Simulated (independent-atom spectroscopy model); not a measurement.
Model calculation of the angle-resolved photoelectron peak ratio of a uniform film on a substrate, with effective attenuation lengths from TPP-2M inelastic mean free paths (nominal band gaps) corrected for elastic scattering by the single-scattering albedo, Dirac-Hartree-Slater cross sections, magic-angle geometry in the dipole approximation. Angles are from the surface normal. Film B₄C (2.48 g/cm³) on GaN (6.15 g/cm³), photon energy 1253.6 eV, peaks B 1s (film) and Ga 3p3/2 (substrate).

Attenuation lengths: 2.48 nm for the film peak in the film, 2.65 nm for the substrate peak in the film and 1.76 nm in the substrate.

Q: The model is R = R∞·[1 − exp(−d/(L_f cos θ))]/exp(−d/(L_s cos θ)), with L_f and L_s the lengths of the film and substrate peaks in the film, and R∞ = 0.8752 the ratio of the two bulk signals. How thick is the film?

| emission angle (°) | film/substrate ratio |
| --- | --- |
| 0 | 2.60 |
| 10 | 2.68 |
| 20 | 2.92 |
| 30 | 3.41 |
| 40 | 4.37 |
| 45 | 5.20 |
| 50 | 6.48 |
| 55 | 8.59 |

A: d = 3.6 nm. At normal emission 1 − exp(−d/L_f) = 0.766 and exp(−d/L_s) = 0.257, which gives R ≈ 2.60.
